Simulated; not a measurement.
From formation energies to a reaction energy: MgCdTeS

Level of theory: DFT PBE, scalar-relativistic, plane waves, PAW. All cells share a 420 eV cutoff and Γ-centred k meshes spaced at most about 0.3 Å⁻¹ (about 0.25 or finer for metals, 2π included). No spin polarisation.

The zero of energy is the elements' standard structures at the same level; no fitted shifts are applied.

All energies are static (0 K, no zero-point motion). These runs have no spin–orbit coupling, which can matter for Te. The reference forms of S and Te are held partly by dispersion forces, which this level lacks.

A trial structure of MgCdTeS (reached from: PrSmSeS type (P4/mmm); relaxed: space group P4/mmm (No. 123), a = 4.071 Å, c = 5.790 Å) has a formation energy of -0.642 eV/atom. At its composition the lowest mixture among the elements and 23 reference phases computed alike (others may be missing) consists of these:

| phase | source | ΔE_f (eV/atom) |
| --- | --- | --- |
| CdTe (F-43m) | COD | -0.464 |
| MgS (Fm-3m) | textbook type | -1.444 |

Problem. Write the balanced decomposition and find its energy per atom, per formula unit and per mole of formula units.

Solution. Balancing Mg, Cd, Te and S gives MgCdTeS → CdTe + MgS. The left side holds 4 atoms, and the products take 2/4 (CdTe) and 2/4 (MgS) of them. The mixture therefore lies at 2/4 × (-0.464) + 2/4 × (-1.444) = -0.954 eV/atom. The reaction energy is -0.954 − (-0.642) = -0.312 eV/atom. Times 4 atoms that is -1.248 eV per MgCdTeS, and times 96.485 it is -120 kJ per mole of MgCdTeS. Decomposition is downhill, so the trial structure is unstable against this mixture.
